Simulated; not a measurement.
According to PBEsol (plane waves, PAW), TeMo in the CsCl type structure (Pm-3m) relaxes to a = 3.295 Å. Against the elements it lies at 247 meV/atom, with no fitted shifts.

Electronic character: metallic (no gap). Gap from PBEsol with spin–orbit coupling: none (metallic).

The bulk modulus is 174 GPa. The relaxed-ion elastic constants in GPa are C11 = 341, C12 = 90.4, C44 = 106. The elastic constants imply a Debye temperature near 417 K. The highest mode at Γ lies at 147 cm^-1.

The start of the workflow was typed in or built on a structure type; neither database checked (COD, Materials Project) lists it. Its standing as an ambient phase is unchecked. The PBEsol relaxation kept the symmetry of its start; of distortions, only those at the zone centre were tested. No spin polarisation was allowed. Its formation energy is positive at this level, so the cell may be metastable or incomplete. As this level gives no gap, shear constants depend on the k-mesh and smearing (Fermi–Dirac, 0.1 eV here). As this level gives no gap, phonon frequencies hold no LO–TO term and depend on the k-mesh and smearing (Fermi–Dirac, 0.1 eV here). The references are the lowest solids computed at this level, not always the standard phases. Spin–orbit coupling is left out wherever it is not named.

Potentials: the earlier of the program's two PAW sets. The files were generated under PBE; for other functionals the program regenerates the frozen cores, and for LDA and PBEsol the local potential too.
